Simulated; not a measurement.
Input:

CuTi₃C₂O₂:
```cif
data_C4Cu2O4Ti6
_chemical_formula_sum 'O4 Ti6 C4 Cu2'
_space_group_name_H-M_alt 'P 1'
_space_group_IT_number 1
_cell_length_a 3.00659
_cell_length_b 3.00659
_cell_length_c 20.29243
_cell_angle_alpha 90.000
_cell_angle_beta 90.000
_cell_angle_gamma 120.000
loop_
_space_group_symop_operation_xyz
  'x, y, z'
loop_
_atom_site_label
_atom_site_type_symbol
_atom_site_fract_x
_atom_site_fract_y
_atom_site_fract_z
_atom_site_occupancy
O1 O 0.00000 0.00000 0.82294 1
Ti1 Ti 0.33333 0.66667 0.87974 1
C1 C 0.66667 0.33333 0.93749 1
Ti2 Ti 0.00000 0.00000 0.00000 1
C2 C 0.33333 0.66667 0.06251 1
Ti3 Ti 0.66667 0.33333 0.12026 1
O2 O 0.00000 0.00000 0.17706 1
Cu1 Cu 0.33333 0.66667 0.25000 1
O3 O 0.00000 0.00000 0.32294 1
Ti4 Ti 0.66667 0.33333 0.37974 1
C3 C 0.33333 0.66667 0.43749 1
Ti5 Ti 0.00000 0.00000 0.50000 1
C4 C 0.66667 0.33333 0.56251 1
Ti6 Ti 0.33333 0.66667 0.62026 1
O4 O 0.00000 0.00000 0.67706 1
Cu2 Cu 0.66667 0.33333 0.75000 1
```

This is the PBE+D3(BJ)-relaxed structure.

Problem. All from PBE+D3(BJ) (plane waves, PAW), unless another level is named. Predict the electronic character.

Solution. metallic (no gap).

Problem. Give the formation energy from the elements (no fitted shifts).

Solution. -1.34 eV/atom.

Problem. Next, the density of states at the Fermi level?

Solution. 0.16 states/eV per atom (mean over ±0.08 eV).

Space group P6_3/mmc. A made-up cell: these elements were put on the sites of a structure type; neither database checked (COD, Materials Project) lists it. Whether it is the stable phase at ambient conditions was not checked. The cell was relaxed with PBE+D3(BJ) under the symmetry of its start; whether a distortion lowers the energy is not shown. The run is not spin-polarised. No Hubbard U is applied. Without spin polarisation and U, an open-shell compound can come out a false metal. The references are the lowest solids computed at this level, not always the standard phases (solids in place of the gases).

Potentials: the later of the program's two PAW sets.
